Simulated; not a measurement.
## NbH2: strain energy, fitted

NbH2, Fm-3m, a = 4.518 Å. The structure is a COD entry; whether it is the stable form wasn't checked. The program: PBEsol, PAW, 420 eV, Γ-centred 12×12×8 mesh on 6 atoms, Gaussian smearing 0.10 eV; no spin polarisation. Series: strain along c alone, the other axes held, atoms fixed by symmetry; x is the strain in per cent. The axes a, b, c are those of the computed cell (3.195, 3.195, 4.518 Å), along [1 1 0], [-1 1 0], [0 0 1] of the cell named above. y is the free energy over the unstrained cell, V0 = 7.685 Å³/atom.

| x (%) | y (meV/atom) |
| --- | --- |
| -4.5 | 14.79 |
| -3.0 | ? |
| -1.5 | 1.60 |
| 0.0 | 0.00 |
| 1.5 | 1.53 |
| 3.0 | 6.03 |
| 4.5 | 13.29 |

Question: Fit y = c2 x² + c3 x³ to the other rows, turn c2 into a modulus, and predict the missing energy.

Answer: Least squares on the rows shown. y = 0.6935 x² − 0.008216 x³. In eV per unit strain² c2 is 6.935; this is C33 with relaxed ions (E = ½ C33 V0 ε²): 2 × 6.935 × 160.2 / (7.685) = 289 GPa. At x = -3.0 the fit asked for gives 6.46 meV/atom. The run gave 6.49 meV/atom, so the fit is 0.03 meV/atom too low, a small miss on the scale of the series.

Timing: 7 of the runs behind this (PBEsol single point; inputs of 6 atoms) took 6.4 to 9.1 s of wall time each (median 6.6 s), on one thread of Arm Neoverse V1 or Arm Neoverse V2. Launch command: `dft run input.yaml --threads 1 --pin off --max-ram 2560MiB --backend cpu --events-out ev --progress --plain --runs-dir out`. The hosts were shared, and the program was a development build.
